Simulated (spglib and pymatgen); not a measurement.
```cif
data_Co4Si4
_chemical_formula_sum 'Co4 Si4'
_space_group_name_H-M_alt 'P213'
_space_group_IT_number 198
_space_group_name_Hall 'P 2ac 2ab 3'
_cell_length_a 4.38312
_cell_length_b 4.38312
_cell_length_c 4.38312
_cell_angle_alpha 90.000
_cell_angle_beta 90.000
_cell_angle_gamma 90.000
loop_
_atom_site_label
_atom_site_type_symbol
_atom_site_symmetry_multiplicity
_atom_site_Wyckoff_symbol
_atom_site_fract_x
_atom_site_fract_y
_atom_site_fract_z
_atom_site_occupancy
Co1 Co 4 a 0.14590 0.14590 0.14590 1
Si1 Si 4 a 0.84346 0.84346 0.84346 1
```

Question: Describe the stacking of atomic layers parallel to (110) and the surface mesh of an ideal cut.

Answer: Surface mesh 4.383 Å × 6.199 Å, angle 90.0°, area 27.17 Å². The stacking repeats (up to a lateral shift) every 3.099 Å. Layers (atoms within 0.1 Å grouped), per mesh:

| layer | height (Å) | atoms | gap to next (Å) |
|---|---|---|---|
| 1 | 0.00 | Co | 0.26 |
| 2 | 0.26 | Co | 0.65 |
| 3 | 0.90 | Co Si | 0.58 |
| 4 | 1.48 | Si | 0.39 |
| 5 | 1.87 | Si | 0.58 |
| 6 | 2.45 | Si Co | 0.65 |

The structure is the DFT-relaxed one (GGA, GGA+U or r2SCAN) of Materials Project entry mp-7577. Worked out with spglib and pymatgen to 0.01 Å.
